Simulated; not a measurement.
TaS2 (CdI2 type)

```
TaS2
1.0
    3.36719     0.00000     0.00000
   -1.68360     2.91607     0.00000
    0.00000     0.00000     5.95486
Ta S
1 2
Direct
  0.00000   0.00000   0.00000
  0.33333   0.66667   0.25504
  0.66667   0.33333   0.74496
```

The slice is a (0001) plane (indices of the conventional cell) through the point (0.333, 0.667, 0.255) (fractional), spanned by u = [110] and v = [1 -1 0] in vectors of this cell: u (3.37 Å) and v (5.83 Å, at 90° to u). It covers one period; positions are fractions (u, v).

Method: r2SCAN+rVV10 (plane waves to 500 eV, PAW, scalar-relativistic). k mesh 16×16×8. These are valence fields of a PAW run, semicore shells included where kept as valence: close to a nucleus they are smooth pseudo fields. Spin-orbit coupling is left out, though Ta is heavy. TaS2 is run without spin polarisation. TaS2 was relaxed with its symmetry unable to fall. The PAW data are the program's earlier set.

**Question.** Sketch the electron localisation function (ELF) on this plane as a map.

**Answer.** 
```
v \ u  0.00  0.11  0.22  0.33  0.44  0.56  0.67  0.78  0.89
-----  ----  ----  ----  ----  ----  ----  ----  ----  ----
0.88   0.86  0.85  0.76  0.42  0.06  0.06  0.42  0.76  0.85
0.75   0.37  0.28  0.15  0.14  0.21  0.21  0.14  0.15  0.28
0.62   0.14  0.32  0.72  0.85  0.81  0.81  0.85  0.72  0.32
0.50   0.14  0.51  0.83  0.67     x     x  0.67  0.83  0.51
0.38   0.04  0.18  0.63  0.82  0.86  0.86  0.82  0.63  0.18
0.25   0.23  0.17  0.13  0.21  0.35  0.35  0.21  0.13  0.17
0.12   0.79  0.84  0.82  0.55  0.18  0.18  0.55  0.82  0.84
0.00      x     x  0.83  0.74  0.23  0.23  0.74  0.83     x
```

Values: electron localisation function (ELF). Points within 0.5 Å of a nucleus are blanked (x), as the pseudised field means little there.
